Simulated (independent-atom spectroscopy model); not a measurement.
Calculated thin-foil intensities (RBEB ionisation, xraylib yields and rates) for an ideal detector. Only a fixed set of main lines is modelled (Kα, Kβ; from Sc Lℓ, Lη, Lα, Lβ1-4,6,15, Lγ1-3; from Gd Mα and Mβ, which are rough), and Siegbahn partners within 80 eV are merged at their weighted mean. Lines under 0.5 % are left out. Conditions: 120 keV beam, spectrum up to 20 keV.

Task: Every element of the compound shows at least one peak. Which elements are present, and in what ratio?

```tsv
energy (keV)	relative intensity
2.121	100.0
2.203	53.6
3.188	1.7
3.313	63.3
3.437	0.56
3.590	7.3
3.604	44.8
3.844	19.5
3.915	7.5
4.101	5.7
4.349	2.5
4.600	1.5
8.494	3.0
9.628	6.1
9.713	53.5
10.309	0.56
11.160	0.73
11.205	2.7
11.443	20.9
11.583	11.1
11.610	3.1
13.382	4.1
13.709	0.68
13.807	0.84
```

In this model the signal per atom, relative to the largest, is 1.00 for the peak at 2.121, 0.672 for the peak at 3.604, 0.633 for the peak at 3.313.

Result: K₃Sb₂Au₃. Assignments: 2.121 Au Mα1,2, 2.203 Au Mβ, 3.188 Sb Lℓ, 3.313 K Kα1,2, 3.437 Sb Lη, 3.590 K Kβ1,3, 3.604 Sb Lα1,2, 3.844 Sb Lβ1, 3.915 Sb Lβ3,4, 4.101 Sb Lβ2,15, 4.349 Sb Lγ1, 4.600 Sb Lγ2,3, 8.494 Au Lℓ, 9.628 Au Lα2, 9.713 Au Lα1, 10.309 Au Lη, 11.160 Au Lβ6, 11.205 Au Lβ4, 11.443 Au Lβ1, 11.583 Au Lβ2,15, 11.610 Au Lβ3, 13.382 Au Lγ1, 13.709 Au Lγ2, 13.807 Au Lγ3. Intensity over signal per atom gives Au 100.0/1.00 ≈ 100, Sb 44.8/0.672 ≈ 67, K 63.3/0.633 ≈ 100, in the ratio 3 : 2 : 3.
